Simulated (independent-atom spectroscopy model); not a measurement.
**Angle-resolved photoemission from 3.1 nm Co on Al₂O₃**

Simulated: angle-resolved photoelectron peak ratio of a uniform film on a substrate, with effective attenuation lengths from TPP-2M inelastic mean free paths (nominal band gaps) corrected for elastic scattering by the single-scattering albedo, Dirac-Hartree-Slater cross sections, magic-angle geometry in the dipole approximation. Angles are from the surface normal. Film Co (8.14 g/cm³) on Al₂O₃ (3.95 g/cm³), photon energy 9251.7 eV, peaks Co 1s (film) and Al 1s (substrate).

Attenuation lengths: 1.85 nm for the film peak in the film, 7.70 nm for the substrate peak in the film and 12.7 nm in the substrate.

The ratio is R = R∞·[1 − exp(−d/(L_f cos θ))]/exp(−d/(L_s cos θ)), with L_f and L_s the first two lengths and R∞ = 3.735 the ratio of the bulk signals, which holds the third.

```csv
emission angle (°),film/substrate ratio
0,4.54
10,4.60
20,4.77
30,5.09
40,5.61
45,5.99
50,6.47
55,7.13
```
